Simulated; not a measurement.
A starting guess for Ag:

```xyz
1
Lattice="2.7790 0.0000 0.0000 -1.3895 2.4067 0.0000 0.0000 0.0000 2.5845" Properties=species:S:1:pos:R:3 pbc="T T T"
Ag     0.0000     0.0000     0.0000
```

What pressure does the unnamed program at the PBE level (PAW) find here?

12.6 GPa.

Cell and atoms are relaxed under the start's symmetry. What changes?

The volume grows by 12.3 % and the energy changes by -92 meV/atom; space group P6/mmm. Structure at the end of this first relaxation, on a coarse k-mesh:
```xyz
1
Lattice="2.8462 0.0000 0.0000 -1.4231 2.4649 0.0000 0.0000 0.0000 2.7677" Properties=species:S:1:pos:R:3 pbc="T T T"
Ag     0.0000     0.0000     0.0000
```

The start of the workflow was typed in or built on a structure type; neither database checked (COD, Materials Project) lists it. It is not the phase usual at ambient conditions (space group No. 225). The cell was relaxed with PBE under the symmetry of its start; its stability against distortions is not shown here. The run is not spin-polarised.

Potentials: the earlier of the program's two PAW sets.
